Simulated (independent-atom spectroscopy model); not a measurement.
# X-ray fluorescence of Mn₃Ni₂₀P₆

Material: Mn₃Ni₂₀P₆, density 7.668 g/cm³ (from a DFT-relaxed cell). Calculated with the Sherman equation for a thick sample under monochromatic light: primary fluorescence only, ideal detector. Only a fixed set of main lines is modelled (Kα, Kβ; from Sc Lℓ, Lη, Lα, Lβ1-4,6,15, Lγ1-3; from Gd Mα and Mβ, which are rough), and Siegbahn partners within 80 eV are merged at their weighted mean. Lines under 1 keV or 0.3 % are left out.

Conditions: 20.216 keV photons, incidence 30°, take-off 60° from the surface.

```csv
energy (keV),assignment,relative intensity,depth (μm)
5.895,"Mn Kα1,2",6.3,6.8
6.490,"Mn Kβ1,3",1.0,8.2
7.472,"Ni Kα1,2",100.0,8.1
8.265,"Ni Kβ1,3",16.1,9.6
```

The depth is the 1/e sampling depth of each line in this geometry.

No peak is listed for P: its lines are not excited, lie outside the range or fall under the cut.
